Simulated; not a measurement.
MgSe: computed property card

MgSe (zinc blende, F-43m), a = b = c = 5.937 Å, α = β = γ = 90.00°; the cell used has 2 atoms.

Space group F-43m (No. 216), zinc blende; conventional cell a = 5.9371 Å, b = 5.9371 Å, c = 5.9371 Å, α = 90.00°, β = 90.00°, γ = 90.00°.

Method: PBEsol (plane waves, PAW). Structure relaxed to zero pressure with the same functional. Other levels are named where they apply.

**Cell and energy**

```yaml
volume_per_atom: 26.16 Å³
density: 3.28 g/cm³
Formation energy from the elements (no fitted shifts): -117 kJ/mol of atoms
```

**Electronic structure**

```yaml
band_gap: 2.52 eV (direct)
valence_band_maximum: at Γ
conduction_band_minimum: at Γ
electron_effective_mass: 0.18 mₑ (isotropic)
Hole effective mass, band 1 of 3 at the edge: 1.2 along [100], 14 along [110], 3.0 along [111] (mₑ)
Hole effective mass, band 2 of 3 at the edge: 1.2 along [100], 1.2 along [110], 3.0 along [111] (mₑ)
Hole effective mass, band 3 of 3 at the edge: 0.22 along [100], 0.19 along [110], 0.18 along [111] (mₑ)
HSE06 gap on the PBEsol cell: 3.64 eV
```

**Mechanics**

```yaml
Bulk modulus (Birch–Murnaghan fit): 475 kbar
Pressure derivative B′: 4.1
```

A made-up cell: these elements were put on the sites of a structure type; the Crystallography Open Database copy checked does not list it. COD files the formula under space group No. 225. Whether it is the stable phase at ambient conditions was not checked. The PBEsol relaxation kept the symmetry of its start; its stability against distortions is not shown here. The references are the lowest solids computed at this level, not always the standard phases. Scalar-relativistic: spin–orbit coupling is off unless named, which matters more the heavier the elements.

Potentials: the later of the program's two PAW sets.
